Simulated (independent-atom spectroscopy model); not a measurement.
# Gd₃Ge₅: microprobe k-ratios

Material: Gd₃Ge₅, density 8.013 g/cm³ (from a cell in the Crystallography Open Database). k-ratios are calculated against notional pure-element standards by Monte Carlo with 8000 tracks; absorption is included, secondary fluorescence is not, and H to Be give no line.

Input settings:

```yaml
task: "epma"
elements: ["Gd", "Ge"]
counts: [3, 5]
density: 8.013   # g/cm^3
beam_energy: 20.0   # keV
take_off_angle: 40   # deg
```

Beam 20 keV at normal incidence, take-off angle 40°.

```csv
line,mass share (%),k-ratio,k / mass fraction,escaping fraction,mean depth (nm)
Gd Lα,56.5,0.541,0.96,0.93,290
Ge Lα,43.5,0.429,0.99,0.55,370
```

Run: 1.0 s of CPU time on 1 thread of Intel(R) Xeon(R) Processor @ 2.60GHz (shared host), peak memory 0.87 GiB. The time includes the standards where they had not yet been cached.
